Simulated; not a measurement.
An input (plane waves, PAW) for PaS in the NiAs-type structure that has something wrong with it:

```yaml
crystal:
  lattice:
    - [3.425162887407, 0.0, 0.0]
    - [-1.712581443703, 2.966278072594, 0.0]
    - [0.0, 0.0, 7.768895214]
  atoms:
    - { symbol: Pa, position: [0.0, 0.0, 0.0], spin: 2.0 }
    - { symbol: Pa, position: [0.0, 0.0, 0.5], spin: 2.0 }
    - { symbol: S, position: [0.3333333333333, 0.6666666666667, 0.25] }
    - { symbol: S, position: [0.6666666666667, 0.3333333333333, 0.75] }
basis:
  ecutwfc: 420
  ecutrho_ratio: 4
kpoints:
  mp_grid: { grid: [10, 10, 4] }
hamiltonian:
  xc: lda
scf:
  max_iter: 100
output:
  forces: true
  stress: true
magnetization:
  spin_polarized: true
```

Launched as:
```sh
dft run input.yaml --threads 4 --pin off --max-ram 4096MiB --backend cpu --events-out ev --progress --plain --runs-dir out
```

Q: What is wrong with it?

A: No occupation method. Against the sound input: scf.occupations: {"method": "gaussian", "width": 0.05} → null (the cap on iterations is only a precaution).

What the program printed:

```
Error: YAML parse error: `scf.occupations.method` is required: fixed only where the cell keeps a band gap throughout the run, explicit beside scf.occupations.values (under evaluate: without them), else a smearing such as fermi_dirac (scf.occupations.width is optional; its entry in the input reference gives the default)
```

The input was refused before any iteration.  The run before the change (LDA, 420 eV, 10×10×4 mesh) gave:

| run | P (GPa) | gap on the mesh (eV) | cell moment (μB) | largest force component (eV/Å) |
| --- | --- | --- | --- | --- |
| sound | 0.1 | metal | 0.00 | 0.000 |

The two runs also differ in their start: the sound one had the moments 0.05, 0.05, 0.00, 0.00 μB typed, and went on from the state of an earlier run.

This is a trial structure: such lanthanide and actinide compounds mostly take the rock-salt structure.

Of that run: The run wasn't fully tested for a lower electronic state. The starting moments died out; a magnetic state reached from other starts isn't excluded.
